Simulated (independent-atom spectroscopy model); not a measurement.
## Photoelectron survey of TiSiIr

Material: TiSiIr, density 10.237 g/cm³ (from a DFT-relaxed cell). Simulated survey. Each area is atoms × Dirac-Hartree-Slater cross section × dipole angular factor (unpolarised light) × TPP-2M mean free path, with flat transmission and tabulated elemental binding energies, so there are no chemical shifts. The TPP-2M gap parameter is set to 0, which shortens the paths if the solid is an insulator. Listed are full shells bound by more than 14 eV, with kinetic energy above 150 eV and area above 1 % of the strongest (a doublet is listed only if both partners pass the cuts on binding and kinetic energy, and then whole if its stronger partner passes 1 %); Auger lines and the 2s levels of N, O and F are left out, and shallow levels are bands in real solids.

Input settings:

```yaml
task: "xps"
elements: ["Ti", "Si", "Ir"]
counts: [1, 1, 1]
density: 10.237   # g/cm^3
photon_energy: 1486.7   # eV
source_analyser_angle: 60   # deg
valence_electrons: 17
tpp_gap_parameter: 0.0   # eV
```

Conditions: photon energy 1486.7 eV, 60° between source and analyser.

| binding energy (eV) | assignment | relative intensity |
| --- | --- | --- |
| 32.6 | Ti 3p | 8.7 |
| 48.0 | Ir 5p3/2 | 10.7 |
| 58.7 | Ti 3s | 5.2 |
| 60.8 | Ir 4f7/2 | 80.0 |
| 63.0 | Ir 5p1/2 | 4.6 |
| 63.8 | Ir 4f5/2 | 62.9 |
| 95.2 | Ir 5s | 4.7 |
| 99.2 | Si 2p3/2 | 5.5 |
| 99.8 | Si 2p1/2 | 2.8 |
| 149.7 | Si 2s | 10.0 |
| 296.3 | Ir 4d5/2 | 100.0 |
| 311.9 | Ir 4d3/2 | 67.8 |
| 453.8 | Ti 2p3/2 | 42.5 |
| 460.2 | Ti 2p1/2 | 21.9 |
| 495.8 | Ir 4p3/2 | 45.9 |
| 560.9 | Ti 2s | 26.1 |
| 577.8 | Ir 4p1/2 | 16.4 |
| 691.1 | Ir 4s | 13.6 |
